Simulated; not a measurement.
A run. Input:

Input:
```yaml
crystal:
  lattice:
    - [3.9195866937, 0.0, 0.0]
    - [0.0, 3.9195866937, 0.0]
    - [0.0, 0.0, 3.9195866937]
  atoms:
    - { symbol: Ti, position: [0.5, 0.5, 0.5] }
    - { symbol: Pb, position: [0.0, 0.0, 0.0] }
    - { symbol: O, position: [0.5, 0.0, 0.5] }
    - { symbol: O, position: [0.0, 0.5, 0.5] }
    - { symbol: O, position: [0.5, 0.5, 0.0] }
kpoints:
  mp_grid: { grid: [7, 7, 7] }
hamiltonian:
  xc: pbesol
  pseudopotentials: { paw: { folder: ./paw }, kind: paw }
scf:
  occupations: { method: fixed }
phonons:
  method: dfpt
  response_accuracy: low
  eigenvectors: true
  rigid_motions: translations
  dielectric: true
```

Output (shortened):

```
Pseudopotential: Ti, paw, valence charge 12
Pseudopotential: Pb, paw, valence charge 14
Pseudopotential: O, paw, valence charge 6
Functional definition: PBEsol
Crystal: 5 atoms, lattice volume = 60.217 Å³
Basis set: ecut = 420 eV, 1189 PW (Γ), exchange–correlation on 54×54×54 points (8 copies of the dense FFT grid, shifted against one another)
Bands: 27, of which v1, the nominal top of the filled ones, is band 22 counted from 1 (21 counted from 0)
Symmetry: 48 space group operations
k-points: 100 of 343 (irreducible under 2 space group operations, time reversal used)
SCF iter   1: F=—  HF=-15918.345734 eV  |F-HF|=—  |Δ(HF+E_count)|=         —  Δρ=4.88e-2  dr2=2.29e0  ethr=3.10e-3  ⟨swp⟩=4.0  Hψ=8954  notcnv=0  defer=177
preconditioner: auto → Resta (q_TF=auto, 2.589 Å⁻¹)
SCF iter   2: F=—  HF=-15917.932674 eV  |F-HF|=—  |Δ(HF+E_count)|=   4.13e-1  Δρ=2.91e-2  dr2=7.02e-1  ethr=3.10e-3  ⟨swp⟩=2.2  Hψ=4260  notcnv=0  defer=187
SCF iter   3: F=—  HF=-15917.760523 eV  |F-HF|=—  |Δ(HF+E_count)|=   1.72e-1  Δρ=1.08e-2  dr2=8.80e-2  ethr=1.59e-3  ⟨swp⟩=2.0  Hψ=4524  notcnv=0  defer=182
SCF iter   4: F=—  HF=-15917.751077 eV  |F-HF|=—  |Δ(HF+E_count)|=   9.45e-3  Δρ=8.94e-3  dr2=4.79e-2  ethr=2.00e-4  ⟨swp⟩=2.9  Hψ=5041  notcnv=0  defer=241
SCF iter   5: F=—  HF=-15917.741992 eV  |F-HF|=—  |Δ(HF+E_count)|=   9.08e-3  Δρ=1.52e-3  dr2=9.97e-4  ethr=1.09e-4  ⟨swp⟩=2.0  Hψ=3837  notcnv=0  defer=255
SCF iter   6: F=—  HF=-15917.742374 eV  |F-HF|=—  |Δ(HF+E_count)|=   3.81e-4  Δρ=2.76e-4  dr2=5.62e-5  ethr=2.27e-6  ⟨swp⟩=2.1  Hψ=4346  notcnv=0  defer=287
SCF iter   7: F=—  HF=-15917.742381 eV  |F-HF|=—  |Δ(HF+E_count)|=   7.06e-6  Δρ=5.88e-5  dr2=1.40e-6  ethr=1.28e-7  ⟨swp⟩=2.1  Hψ=3739  notcnv=0  defer=184
SCF iter   8: F=—  HF=-15917.742380 eV  |F-HF|=—  |Δ(HF+E_count)|=   7.49e-7  Δρ=1.71e-5  dr2=2.03e-7  ethr=3.19e-9  ⟨swp⟩=2.1  Hψ=4067  notcnv=0  defer=134
SCF iter  11: F=-15917.742380 eV  HF=-15917.742380 eV  |F-HF|=0.00e0  |Δ(HF+E_count)|=  1.64e-11  Δρ=9.72e-8  dr2=6.13e-12  ethr=1.00e-12  ⟨swp⟩=12.2  Hψ=15840  notcnv=0
SCF 1 converged in 11 iterations: F = -15917.742380 eV  dr2 = 6.13e-12
NSCF: frozen V_eff on 7 k-points
DFPT response loops at Γ: preconditioner auto → none (the input reference at scf.mixing.eps_inf says where Resta's filter doesn't serve); β = 0.50 …
── the response to a field inside a basis, on 8×8×8 k-points: an SCF that follows is theirs, and a resumed run solves both again ──
Crystal: 5 atoms, lattice volume = 60.217 Å³
Bands: 23, of which v1, the nominal top of the filled ones, is band 22 counted from 1 (21 counted from 0)
k-points: 20 of 512
SCF iter   1: F=—  HF=-15917.727534 eV  |F-HF|=—  |Δ(HF+E_count)|=         —  Δρ=2.62e-4  dr2=9.89e-6  ethr=1.00e-1
preconditioner: auto → Resta (q_TF=auto, 2.589 Å⁻¹)
SCF iter   2: F=—  HF=-15917.727534 eV  |F-HF|=—  |Δ(HF+E_count)|=   2.88e-7  Δρ=1.18e-4  dr2=3.97e-6  ethr=2.25e-8
SCF iter   3: F=—  HF=-15917.727534 eV  |F-HF|=—  |Δ(HF+E_count)|=   3.65e-7  Δρ=6.24e-5  dr2=7.12e-7  ethr=9.03e-9
SCF iter   4: F=-15917.727535 eV  HF=-15917.727535 eV  |F-HF|=3.20e-9  |Δ(HF+E_count)|=   1.02e-7  Δρ=9.47e-6  dr2=3.57e-8  ethr=1.62e-9
SCF 1 converged in 4 iterations: F = -15917.727535 eV  dr2 = 3.57e-8
DFPT response loops at Γ: mixed as the last ones told, above
WARN: field response: ε∞ stands inside a basis, on 8×8×8 points …
SCF converged after 11 iterations
Free energy (F): -15917.742380 eV
Harris-Foulkes:  -15917.742380 eV  (|F-HF|=0.00e0)
Internal energy: -15917.742380 eV  (E = F + TS)
E sigma→0 (E₀):  -15917.742380 eV
Fermi energy:    10.849739 eV
--- Per-component energies (eV) ---
  E_band       = -144.716685
  E_kinetic    = 1074.576048
  E_local      = -2540.638017  (includes V_loc(G=0)·N_el)
  E_nonlocal   = 523.063274
  E_hartree    = 959.377561
  E_xc         = -535.018311
  E_vxc        = -559.498492  (∫ρ·V_xc dr)
  E_paw        = -11723.041479  (= ΣΔE_a)
  E_vpaw       = -560.976652  (= ΣTr[D̂ρ^β])
  E_aug_tail   = 0.002148  (compensation charges beyond the density's cutoff)
  E_ewald      = -3676.371021
  E_core_change = 0.307418  (= ΣΔE_core)
  E_smearing   =  0.000000  (= −TS)
  E_closure    = 0.000000  (closes the sum)
  Σ components = -15917.742380   (vs F -15917.742380, Δ=0.00e0)
  [band-id]    e_kinetic+e_local+e_nonlocal+2·e_hartree+e_vxc+e_vpaw+e_augmentation_tail = -144.716571   (vs E_band -144.716685, Δ=1.14e-4)
--- Band table (eV; the first three rows and the last of 100) ---
  k-point 0: bands = ["-45.5257", "-21.8995", "-21.8995", "-21.8995", "-7.0330", "-5.8833", "-5.8833", "-4.4602", "-4.4602", "-4.4602", "-4.3166", "-4.3166", "5.0816", "6.9949", "6.9949", "6.9949", "9.4276", "9.4276", "9.4276", "9.9985", "9.9985", "9.9985", …
  k-point 1: bands = ["-45.5255", "-21.9125", "-21.8990", "-21.8990", "-6.9339", "-5.8479", "-5.8438", "-4.4696", "-4.4696", "-4.4595", "-4.3582", "-4.3102", "4.6539", "7.0769", "7.0769", "7.2937", "9.2233", "9.2233", "9.3807", "9.6585", "9.9271", "9.9271", …
  k-point 2: bands = ["-45.5251", "-21.9414", "-21.8978", "-21.8978", "-6.7006", "-5.7600", "-5.7557", "-4.4904", "-4.4904", "-4.4597", "-4.4578", "-4.2972", "4.0466", "6.9991", "7.2981", "7.2981", "8.7128", "8.7128", "9.2786", "9.9304", "9.9399", "9.9399", …
  k-point 99: bands = ["-45.5238", "-21.9602", "-21.9601", "-21.9067", "-6.1857", "-5.5290", "-5.5045", "-4.5036", "-4.4452", "-4.4067", "-4.3709", "-4.1768", "3.2735", "6.2791", "6.4973", "6.8120", "6.9298", "8.2698", "8.9992", "9.2569", "9.3396", "10.5397", …
--- Phonons (Γ-DFPT): 4 representative perturbations + reference, on 100 of 343 k-points (Σ response iterations 12) ---
  ASR residual: 1.568e-4 → 0.000e0 eV/Å²; symmetrization residual: 8.832e-5 eV/Å²
  ASR residual per site (eV/Å²): 3.73e-6 5.27e-6 1.57e-4 1.57e-4 1.57e-4
  Γ frequencies (cm⁻¹): -154.66 -154.66 -154.66 0.00 0.00 0.00 105.51 105.51 105.51 227.55 227.55 227.55 484.58 484.58 484.58
  ε∞ (high-frequency dielectric tensor):
        8.591393     0.000000     0.000000
        0.000000     8.591393     0.000000
        0.000000     0.000000     8.591393
  ε⁰ (static dielectric tensor): not given — an optical mode at Γ is not stable, and the ionic part, a sum over the modes at Γ, is formed only where all of …
  softest optical mode at Γ: -154.66 cm⁻¹; the repairs (sum rule, projections) moved no ω² at Γ by more than (5.02 cm⁻¹)²
  Born effective charges Z* (e; rows j = field, columns β = displacement):
    site 0:
         7.21709    0.00000    0.00000
         0.00000    7.21709    0.00000
         0.00000    0.00000    7.21709
    site 1:
         3.89691    0.00000    0.00000
         0.00000    3.89691    0.00000
         0.00000    0.00000    3.89691
    site 2:
        -2.58815    0.00000    0.00000
         0.00000   -5.93770    0.00000
         0.00000    0.00000   -2.58815
    site 3:
        -5.93770    0.00000    0.00000
         0.00000   -2.58815    0.00000
         0.00000    0.00000   -2.58815
    site 4:
        -2.58815    0.00000    0.00000
         0.00000   -2.58815    0.00000
         0.00000    0.00000   -5.93770
  Z* charge neutrality: 3.012e-3 e pre-enforcement
  solved inside a basis spanned on kpoints, on 8×8×8 k-points, its susceptibility summed on 12×12×12: ε∞ is read to err by 2.8e-2, Z* by 3.5e-2 e (field_mesh …
  optical modes at Γ without the LO–TO term, one row a degenerate level:
      ω (cm⁻¹)  modes    IR ((D/Å)²/amu)
       -154.66      3           239.6798
        105.51      3            13.9110
        227.55      3             0.0000
        484.58      3            37.2715
  optical modes at Γ + LO–TO along q̂ = [1.0000, 0.0000, 0.0000]:
      ω (cm⁻¹)  modes    IR ((D/Å)²/amu)
       -154.66      2           159.7865
         94.64      1             0.0558
        105.51      2             9.2740
        227.55      3             0.0000
        413.89      1            10.9831
        484.58      2            24.8477
        664.43      1            85.9153
  optical modes at Γ + LO–TO along q̂ = [0.0000, 1.0000, 0.0000]:
      ω (cm⁻¹)  modes    IR ((D/Å)²/amu)
       -154.66      2           159.7865
         94.64      1             0.0558
        105.51      2             9.2740
        227.55      3             0.0000
        413.89      1            10.9831
        484.58      2            24.8477
        664.43      1            85.9153
  optical modes at Γ + LO–TO along q̂ = [0.0000, 0.0000, 1.0000]:
      ω (cm⁻¹)  modes    IR ((D/Å)²/amu)
       -154.66      2           159.7865
         94.64      1             0.0558
        105.51      2             9.2740
        227.55      3             0.0000
        413.89      1            10.9831
        484.58      2            24.8477
        664.43      1            85.9153
```

Cost: very roughly 2.1 core-minutes on shared cores.

Space group Pm-3m (cubic perovskite). This is a known high-temperature phase of the composition, computed here at zero pressure and temperature. Symmetry was held in the PBEsol relaxation. At this level the phase is dynamically unstable (imaginary phonons). The run is not spin-polarised. Scalar-relativistic: spin–orbit coupling is off unless named, which matters more the heavier the elements.

Potentials: the earlier of the program's two PAW sets. The files were generated under PBE; for other functionals the program regenerates the frozen cores, and for LDA and PBEsol the local potential too.

The program is a plane-wave DFT code.
